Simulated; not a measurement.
AlRh (CsCl type, Pm-3m) at seven volumes, LDA (plane waves, PAW), scaled uniformly. One row is withheld.

| V (Å³/atom) | P (GPa) |
|---|---|
| 11.662 | 26.34 |
| 12.047 | 16.06 |
| 12.431 | ? |
| 12.815 | 0.00 |
| 13.200 | -6.24 |
| 13.584 | -11.52 |
| 13.969 | -15.98 |

Task: Fit the shown pressures and predict the withheld one.

Result: P = (3/2)B₀(x^(7/2) − x^(5/2))[1 + (3/4)(B′ − 4)(x − 1)] with x = (V₀/V)^(2/3). Least squares on the six rows gives V₀ = 12.815 Å³/atom, B₀ = 225 GPa, B′ = 4.54. At V = 12.431, x = 1.0205 and P = 7.34 GPa. The run itself gave 7.36 GPa.

The first step of the workflow began from a Materials Project structure, measured or hypothetical; the Crystallography Open Database copy checked does not list it. Its standing as an ambient phase is unchecked. The cell was relaxed with LDA under the symmetry of its start; of distortions, only those at the zone centre were tested. No spin polarisation was allowed.

Potentials: the later of the program's two PAW sets.
